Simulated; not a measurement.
Here is the system:

CdCl$_{2}$:
```xyz
3
Lattice="1.9538 1.1280 6.7384 -1.9538 1.1280 6.7384 0.0000 -2.2561 6.7384" Properties=species:S:1:pos:R:3 pbc="T T T"
Cd     0.0000     0.0000     0.0000
Cl     0.0000     0.0000    14.9115
Cl     0.0000     0.0000     5.3037
```

This is the PBE-relaxed structure.

**Question.** All from PBE (plane waves, PAW), unless another level is named. Give the band gap.

**Answer.** 3.65 eV (smallest direct gap 3.67 eV).

**Question.** Predict the formation energy from the elements (no fitted shifts).

**Answer.** -1108 meV/atom.

**Question.** Predict the conduction-band minimum.

**Answer.** at Γ.

**Question.** And the valence-band maximum?

**Answer.** at T.

Space group R-3m. The workflow started from a Materials Project entry (that database holds measured and hypothetical structures alike); the Crystallography Open Database files this formula in space group No. 166, but the cells were not matched. Its standing as an ambient phase is unchecked. The PBE relaxation kept the symmetry of its start; its stability against distortions is not shown here. The volume lies over 15 % above that of the usual cell of this phase: another minimum, or an error of the functional. A crystal of weakly bound layers computed without a dispersion correction: the cell and the soft elastic constants depend strongly on that. The references are the lowest solids computed at this level, not always the standard phases (solids in place of the gases). Spin–orbit coupling is left out wherever it is not named.

Potentials: the later of the program's two PAW sets.
